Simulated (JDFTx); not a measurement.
An input for JDFTx (a modified build) (Ti2O(0001), linear PCM (GLSSA13), methanol, 1 M NaF; bohr, hartree) and the course of its log:

```
lattice \
  5.5824018857 -2.7912009428 0.0000000000 \
  0.0000000000 4.8345018404 0.0000000000 \
  0.0000000000 0.0000000000 43.4637008664
coords-type Lattice
ion O 0.0000000000 0.0000000000 0.0000000000 0
ion Ti 0.3333333333 0.6666666667 -0.1540187229 0
ion Ti 0.6666666667 0.3333333333 -0.0565995950 0
ion Ti 0.3333333333 0.6666666667 0.0565995950 0
ion Ti 0.6666666667 0.3333333333 0.1540187229 0
ion-species pseudo/o_pbe_v1.2.upf
ion-species pseudo/ti_pbe_v1.4.upf
elec-cutoff 20 100
elec-ex-corr gga-PBE
coulomb-interaction Slab 001
coulomb-truncation-embed 0 0 0
kpoint-folding 8 8 1
elec-smearing Fermi 0.01
elec-n-bands 39
target-mu -0.135605
electronic-scf nIterations 100 energyDiffThreshold 1e-07
fluid LinearPCM
pcm-variant GLSSA13
fluid-solvent Methanol
fluid-cation Na+ 1
fluid-anion F- 1
fluid-minimize nIterations 400 knormThreshold 1e-12
wavefunction read f2.wfns
elec-initial-eigenvals f2.eigenvals
elec-initial-fillings read f2.fillings
fluid-initial-state f2.fluidState
dump-name f2_u0.$VAR
dump End State Ecomponents EigStats BandEigs Forces ElecDensity IonicPositions Fillings Kpoints Dtot FluidDebug BoundCharge FluidDensity
```

```
[one cycle in 5 is shown, and the last three; fluid-solver lines are left out]
	FillingsUpdate:  mu: -0.135605000  nElectrons: 52.243114
SCF: Cycle:  0   G: -240.930230436140960   dG: +1.179e+00   |Residual|: 1.225e-01   |deigs|: 1.758e-06
	FillingsUpdate:  mu: -0.135605000  nElectrons: 53.280312
SCF: Cycle:  5   G: -241.903450664053622   dG: -6.545e-02   |Residual|: 5.772e-02   |deigs|: 6.770e-04
	FillingsUpdate:  mu: -0.135605000  nElectrons: 52.526224
SCF: Cycle: 10   G: -241.241223619033462   dG: +5.207e-01   |Residual|: 1.124e-01   |deigs|: 3.740e-03
	FillingsUpdate:  mu: -0.135605000  nElectrons: 53.313398
SCF: Cycle: 15   G: -241.928270336267246   dG: -1.593e-02   |Residual|: 4.593e-02   |deigs|: 3.632e-04
	FillingsUpdate:  mu: -0.135605000  nElectrons: 53.422378
SCF: Cycle: 20   G: -241.984007135432989   dG: -5.084e-01   |Residual|: 3.769e-02   |deigs|: 4.756e-03
	FillingsUpdate:  mu: -0.135605000  nElectrons: 52.799817
SCF: Cycle: 25   G: -241.664417838467330   dG: +6.296e-03   |Residual|: 7.777e-02   |deigs|: 5.752e-05
	FillingsUpdate:  mu: -0.135605000  nElectrons: 50.488466
SCF: Cycle: 30   G: -238.137466748256884   dG: +7.833e-01   |Residual|: 2.325e-01   |deigs|: 2.353e-03
	FillingsUpdate:  mu: -0.135605000  nElectrons: 54.408030
SCF: Cycle: 35   G: -241.992347620585861   dG: +1.156e-01   |Residual|: 3.151e-02   |deigs|: 3.120e-03
	FillingsUpdate:  mu: -0.135605000  nElectrons: 53.245086
SCF: Cycle: 40   G: -242.012659600842056   dG: -8.284e-01   |Residual|: 4.321e-02   |deigs|: 1.212e-02
	FillingsUpdate:  mu: -0.135605000  nElectrons: 43.908459
SCF: Cycle: 45   G: -205.124230702006628   dG: +2.622e+00   |Residual|: 6.560e-01   |deigs|: 4.058e-03
	FillingsUpdate:  mu: -0.135605000  nElectrons: 52.937699
SCF: Cycle: 50   G: -241.784682125761634   dG: -5.837e+00   |Residual|: 6.582e-02   |deigs|: 1.949e-02
	FillingsUpdate:  mu: -0.135605000  nElectrons: 50.230073
SCF: Cycle: 55   G: -237.790875844726628   dG: -3.959e-01   |Residual|: 2.432e-01   |deigs|: 8.153e-04
	FillingsUpdate:  mu: -0.135605000  nElectrons: 55.115357
SCF: Cycle: 60   G: -241.424691928817793   dG: -1.000e+00   |Residual|: 1.037e-01   |deigs|: 2.231e-02
	FillingsUpdate:  mu: -0.135605000  nElectrons: 50.460459
SCF: Cycle: 65   G: -238.602314893043257   dG: +1.186e+00   |Residual|: 2.310e-01   |deigs|: 7.230e-03
	FillingsUpdate:  mu: -0.135605000  nElectrons: 49.877388
SCF: Cycle: 70   G: -237.310677980884975   dG: -1.337e-01   |Residual|: 2.686e-01   |deigs|: 4.853e-04
	FillingsUpdate:  mu: -0.135605000  nElectrons: 54.889581
SCF: Cycle: 75   G: -241.436495076383750   dG: -4.225e+01   |Residual|: 8.375e-02   |deigs|: 8.854e-02
	FillingsUpdate:  mu: -0.135605000  nElectrons: 53.213105
SCF: Cycle: 80   G: -242.103806920105029   dG: +1.346e-02   |Residual|: 6.363e-02   |deigs|: 2.130e-03
	FillingsUpdate:  mu: -0.135605000  nElectrons: 53.325113
SCF: Cycle: 85   G: -242.085031989769561   dG: -3.480e-01   |Residual|: 2.933e-02   |deigs|: 5.705e-03
	FillingsUpdate:  mu: -0.135605000  nElectrons: 51.350571
SCF: Cycle: 90   G: -240.776537880695912   dG: -1.203e-01   |Residual|: 1.580e-01   |deigs|: 9.939e-04
	FillingsUpdate:  mu: -0.135605000  nElectrons: 44.924356
SCF: Cycle: 95   G: -219.098832712156167   dG: +5.197e+00   |Residual|: 5.632e-01   |deigs|: 7.741e-03
	FillingsUpdate:  mu: -0.135605000  nElectrons: 46.234464
SCF: Cycle: 97   G: -225.740923765503027   dG: -1.110e+01   |Residual|: 4.793e-01   |deigs|: 1.646e-02
	FillingsUpdate:  mu: -0.135605000  nElectrons: 49.445097
SCF: Cycle: 98   G: -237.645803585464449   dG: -1.190e+01   |Residual|: 2.649e-01   |deigs|: 2.186e-02
	FillingsUpdate:  mu: -0.135605000  nElectrons: 49.055096
SCF: Cycle: 99   G: -236.702027752645535   dG: +9.438e-01   |Residual|: 2.899e-01   |deigs|: 2.795e-03
SCF: None of the convergence criteria satisfied after 100 iterations.
IonicMinimize: Iter:   0  G: -236.702027752645535  |grad|_K:  0.000e+00
IonicMinimize: Converged (|grad|_K<1.000000e-04).
```

This run gave no converged result. The electronic loop ended without meeting its threshold, so the last energy, electron count and forces aren't results.
